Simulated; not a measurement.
K2Se (anti-fluorite, space group No. 225), PBE (plane waves, PAW), all energies at zero smearing, with the estimated change up to a 700 eV cutoff added, with one set of potentials and settings (totals compare only within such a set). Cell of 3 atoms (2 K, 1 Se): -8547.975 eV.

```csv
element,reference phase,E (eV/atom)
K,"Im-3m, 1 atoms in the cell",-1537.7858
Se,"P3_121, 3 atoms in the cell",-5469.0798
```

Formation energy per atom, worked out: (-8547.975 − 2×(-1537.7858) − 1×(-5469.0798))/3 = -1.108 eV/atom (-107 kJ per mol of atoms), at 0 K, without zero-point energy or fitted corrections.

Space group Fm-3m (anti-fluorite). The first step of the workflow began from a Materials Project structure, measured or hypothetical; the Crystallography Open Database files this formula in space group No. 225, but the cells were not matched. Whether it is the stable phase at ambient conditions was not checked. Symmetry was held in the PBE relaxation; its stability against distortions is not shown here. The references are the lowest solids computed at this level, not always the standard phases.

Potentials: the later of the program's two PAW sets.
